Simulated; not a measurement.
The calculation used an electronic-structure code, DFT PBE, scalar-relativistic, plane waves, PAW. Settings: cutoff 420 eV, Γ-centred meshes spaced at most about 0.3 Å⁻¹, and about 0.25 Å⁻¹ or finer for metals (2π included), Gaussian smearing. No spin polarisation.

All energies are static (0 K, no zero-point motion).

Two relaxed structures of MgTlSe:

A.

```cif
data_structure
_symmetry_space_group_name_H-M 'P4/mmm'
_symmetry_Int_Tables_number 123
_cell_length_a 3.6963
_cell_length_b 3.6963
_cell_length_c 6.6986
_cell_angle_alpha 90.000
_cell_angle_beta 90.000
_cell_angle_gamma 90.000
_cell_volume 91.52
loop_
_atom_site_label
_atom_site_type_symbol
_atom_site_symmetry_multiplicity
_atom_site_Wyckoff_symbol
_atom_site_fract_x
_atom_site_fract_y
_atom_site_fract_z
_atom_site_occupancy
Mg1 Mg 1 a 0.00000 0.00000 0.00000 1
Tl1 Tl 1 d 0.50000 0.50000 0.50000 1
Se1 Se 1 c 0.50000 0.50000 0.00000 1
```

B.

```cif
data_structure
_symmetry_space_group_name_H-M 'P4/mmm'
_symmetry_Int_Tables_number 123
_cell_length_a 3.6701
_cell_length_b 3.6701
_cell_length_c 7.0457
_cell_angle_alpha 90.000
_cell_angle_beta 90.000
_cell_angle_gamma 90.000
_cell_volume 94.90
loop_
_atom_site_label
_atom_site_type_symbol
_atom_site_symmetry_multiplicity
_atom_site_Wyckoff_symbol
_atom_site_fract_x
_atom_site_fract_y
_atom_site_fract_z
_atom_site_occupancy
Mg1 Mg 1 a 0.00000 0.00000 0.00000 1
Tl1 Tl 1 b 0.00000 0.00000 0.50000 1
Se1 Se 1 c 0.50000 0.50000 0.00000 1
```

Question: Which would you expect to be lower, and how large is the difference?

Answer: A is lower, by 132 meV/atom. A has space group P4/mmm (No. 123), 30.5 Å³/atom and no gap on its mesh; B has space group P4/mmm (No. 123), 31.6 Å³/atom and no gap. Counting Se atoms around Mg and Tl (those within 1.25 times the shortest such distance or 1.15 times the sum of covalent radii; the shortest distance is added where it is long for a bond), A has Mg 4, Tl 2 from 3.3 Å and B has Mg 4, Tl 8 from 4.4 Å. The denser one is the lower, and pressure would at first widen the difference. In A, Mg is surrounded by 4 Se at 2.61 Å, 4 Mg at 3.70 Å and 8 Tl at 4.25 Å; Tl is surrounded by 2 Se at 3.35 Å, 4 Tl at 3.70 Å and 8 Mg at 4.25 Å; Se has 4 Mg at 2.61 Å and 2 Tl at 3.35 Å. In B, Mg is surrounded by 4 Se at 2.60 Å and 2 Tl at 3.52 Å; around Tl lie 2 Mg at 3.52 Å and 4 Tl at 3.67 Å; around Se lie 4 Mg at 2.60 Å. Both come from invented guesses.

Spin–orbit coupling, which can matter for Tl, is left out. In P4/mmm at 30.5 Å³/atom, P4/mmm at 31.6 Å³/atom an odd number of electrons in the primitive cell allows no gap without spin; a larger cell or a magnetic state could open one. Cells relaxed within their symmetry can be saddle points.
